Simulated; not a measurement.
CaO:
```
CaO
1.0
    2.88812     0.00000     0.00000
    0.00000     2.88812     0.00000
    0.00000     0.00000     2.88812
Ca O
1 1
Cartesian
  0.00000   0.00000   0.00000
  1.44406   1.44406   1.44406
```

Relaxed with PBEsol.

**Question.** Decompose the optical modes at the zone centre into irreducible representations, and say which are infrared and Raman allowed.

**Answer.** Point group m-3m: Γ_opt = T1u. Infrared: T1u. Raman: none.

**Question.** Assign frequencies (DFPT, PBEsol in a plane-wave PAW code; without the LO–TO term).

**Answer.** T1u 135 cm⁻¹.

Space group Pm-3m (CsCl type). This is a known high-pressure phase of the composition, computed here at zero pressure and temperature. The PBEsol relaxation kept the symmetry of its start. At this level the phase is dynamically unstable (imaginary phonons).

Potentials: the earlier of the program's two PAW sets. The files were generated under PBE; for other functionals the program regenerates the frozen cores, and for LDA and PBEsol the local potential too.
